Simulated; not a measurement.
Na₃AlSe₆, settings compared

The command:

```bash
dft run input.yaml --threads 1 --pin off --max-ram 2560MiB --backend cpu --events-out ev --progress --plain --runs-dir out
```

Input:

```yaml
crystal:
  lattice:
    - [0.0, 6.66128, 0.0]
    - [3.334191, -3.33064, 4.712424]
    - [3.334191, 3.33064, -4.712424]
  atoms:
    - { symbol: Al, position: [0.0, 0.0, 0.0] }
    - { symbol: Na, position: [0.5, 0.5, 0.5] }
    - { symbol: Na, position: [0.7501, 0.2501, 0.7499] }
    - { symbol: Na, position: [0.2499, 0.7499, 0.2501] }
    - { symbol: Se, position: [0.2186, 0.2186, 0.7814] }
    - { symbol: Se, position: [0.7814, 0.7814, 0.2186] }
    - { symbol: Se, position: [0.216, 0.2335, 0.2335] }
    - { symbol: Se, position: [0.784, 0.7665, 0.7665] }
    - { symbol: Se, position: [0.784, 0.2335, 0.2335] }
    - { symbol: Se, position: [0.216, 0.7665, 0.7665] }
  symmetry: { tolerance: 0.0003 }
kpoints:
  mp_grid: { grid: [4, 4, 4], shift: [0, 0, 0] }
magnetization:
  spin_polarized: false
scf:
  occupations: { method: cold, width: 0.0125 }
hamiltonian:
  pseudopotentials: { kind: paw }
  xc: pbesol
basis:
  ecutwfc: 420
output:
  forces: true
  stress: true
  eigenvalues: true
```

Origin of the cell: a known structure type with other elements, at an estimated volume, so it need not be a known compound.

Output of this run (shortened):

```
Pseudopotentials: kind: paw
Pseudopotential: Al, paw, valence charge 3, recommended cutoff 420 eV (normal), Al.paw
Pseudopotential: Na, paw, valence charge 9, recommended cutoff 420 eV (normal), Na.paw
Pseudopotential: Se, paw, valence charge 16, recommended cutoff 420 eV (normal), Se.paw
Functional definition: PBEsol
  exchange = pbesol_x
  correlation = pbesol_c
Crystal: 10 atoms, lattice volume = 209.326 Å³
Basis set: ecut = 420 eV, 4079 PW (Γ), exchange–correlation on 90×90×90 points (8 copies of the dense FFT grid, shifted against one another)
Bands: 76, of which v1, the nominal top of the filled ones, is band 63 counted from 1 (62 counted from 0)
Symmetry: 8 space group operations
Space group: Immm (ITA 71), of the structure as read, at distance tolerance 1.8e-3 Å
k-points: 18 of 64
[… 8 lines left out …]
Initial density: superposition of atomic densities (neutral atoms: chi_scale 0, normalization atom), corrected by the library's trained network
Functional: x = pbesol(κ = 0.804, μ = 0.123457), c = pbesol(β = 0.046)
SCF iter   1: F=—  HF=-37495.198387 eV  Δρ=5.48e-3  dr2=1.23e-1  defer=5
SCF iter   2: F=—  HF=-37495.175463 eV  S|Δr|=    0.00e0  Δρ=4.94e-3  dr2=7.56e-2  defer=137
SCF iter   3: F=—  HF=-37495.162495 eV  S|Δr|=    0.00e0  Δρ=1.75e-3  dr2=1.35e-2  defer=137
SCF iter   4: F=—  HF=-37495.160383 eV  S|Δr|=    0.00e0  Δρ=8.77e-4  dr2=3.50e-3  defer=137
SCF iter   5: F=—  HF=-37495.159795 eV  S|Δr|=    0.00e0  Δρ=3.04e-4  dr2=2.81e-4  defer=137
SCF iter   6: F=—  HF=-37495.159731 eV  S|Δr|=    0.00e0  Δρ=1.17e-4  dr2=5.59e-5  defer=137
SCF iter   7: F=—  HF=-37495.159669 eV  S|Δr|=    0.00e0  Δρ=8.55e-5  dr2=3.49e-5  defer=137
SCF iter   8: F=—  HF=-37495.159666 eV  S|Δr|=    0.00e0  Δρ=4.26e-5  dr2=7.25e-6  defer=137
SCF iter   9: F=—  HF=-37495.159665 eV  S|Δr|=    0.00e0  Δρ=1.89e-5  dr2=1.56e-6  defer=137
SCF iter  10: F=—  HF=-37495.159664 eV  S|Δr|=    0.00e0  Δρ=7.49e-6  dr2=2.61e-7  defer=137
SCF iter  11: F=-37495.159664 eV  HF=-37495.159664 eV  S|Δr|=    0.00e0  Δρ=2.13e-6  dr2=2.23e-8
SCF 1 converged in 11 iterations: F = -37495.159664 eV  dr2 = 2.23e-8
SCF converged after 11 iterations
Stability not checked: this state was not tested for a lower state beside it, because cold or Methfessel-Paxton smearing, or corrected tetrahedra, fill the levels in a way that the test cannot read (fill_not_monotonic; […]
Free energy (F): -37495.159664 eV
Harris-Foulkes:  -37495.159664 eV  (|F-HF|=1.57e-8)
Internal energy: -37495.159646 eV  (E = F + TS)
E sigma→0 (E₀):  -37495.159658 eV
Entropy (-TS):   -0.000018 eV (-0.002 meV/atom)
Fermi energy:    7.368455 eV
--- Per-component energies (eV) ---
  E_band       = -2874.305286
  E_kinetic    = 1131.324271
  E_local      = -18665.819477  (includes V_loc(G=0)·N_el)
  E_nonlocal   = -3197.729583
  E_hartree    = 8723.738002
  E_xc         = -787.831232
  E_vxc        = -783.346503  (∫ρ·V_xc dr)
  E_paw        = -12418.874783  (= ΣΔE_a)
  E_vpaw       = 1193.794833  (= ΣTr[D̂ρ^β])
  E_aug_tail   = -0.003655  (compensation charges beyond the density's cutoff)
  E_ewald      = -12286.197113
  E_core_change = 6.233923  (= ΣΔE_core)
  E_smearing   = -0.000018  (= −TS)
  Σ components = -37495.159664   (vs F -37495.159664, Δ=0.00e0)
--- Forces (eV/Å), atoms counted from 1 ---
  atom   1  Al     0.000000     0.000000     0.000000
[… 4 lines left out …]
  atom   6  Se     0.000000     0.000000    -6.001640
  atom   7  Se     3.144436     2.750121     0.000000
  atom   8  Se    -3.144436    -2.750121    -0.000000
  atom   9  Se     3.144436    -2.750121     0.000000
  atom  10  Se    -3.144436     2.750121    -0.000000
  max |Σ_I F_I| component: 4.44e-16 eV/Å
--- Stress (GPa, compression-positive) ---
       22.482733       0.000000       0.000000
        0.000000      15.994043       0.000000
        0.000000       0.000000      23.549715
  P = ⅓ Tr σ = 20.6755 GPa (206.755 kbar)
```

The same input was run again with these changes:

1. `hamiltonian.xc` pbesol → lda
2. `total_charge` default → -1
3. `scf.convergence.dr2_threshold` default → 1.0e-08; `scf.initial_density.chi_scale` default → 0.3
4. `scf.mixing` default → { algorithm: anderson, beta: 0.005, ndim: 1 }; `scf.max_iter` default → 100

```csv
run,end,SCF iterations,P (GPa),max force component (eV/Å),moment (μB),ΔE(σ→0) (meV/atom)
base,converged,11,20.68,6.002,–,0
1,converged,10,18.43,5.789,–,–
2,converged,11,–,6.252,–,–
3,converged,11,20.68,6.002,–,0.00
4,SCF not converged,100,–,–,–,–
```

Energies are compared only where functional, datasets, charge and starting cell are the same.

Caveats of the base run: the given cell is far from equilibrium, with atoms too close or a volume far off.

Run 2: charged cell with a uniform background, whose pressure depends on convention; no moments, though an odd count or open d shells may carry them.

The base run ran for 21 s of wall time on 1 CPU thread(s) of a shared host, from the program's own first density.
